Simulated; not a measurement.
AlB$_{2}$:
```yaml
crystal:
  lattice:
    - [2.99502, 0.00000, 0.00000]
    - [-1.49751, 2.59376, 0.00000]
    - [0.00000, 0.00000, 3.26113]
  atoms:
    - { symbol: Al, position: [0.00000, 0.00000, 0.00000] }
    - { symbol: B, position: [0.66667, 0.33333, 0.50000] }
    - { symbol: B, position: [0.33333, 0.66667, 0.50000] }
```

Relaxed with r²SCAN.

**Question.** Give the Bader charges and basin volumes of the independent atoms, DFT-r²SCAN with PAW potentials.

**Answer.** 

```csv
atom,Bader charge (e),Bader volume (Å³)
Al1,+2.32,4.3
B2,-1.16,10.5
```

Space group P6/mmm. Symmetry was held in the r²SCAN relaxation.

Potentials: the earlier of the program's two PAW sets. The files were generated under PBE; for other functionals the program regenerates the frozen cores, and for LDA and PBEsol the local potential too.
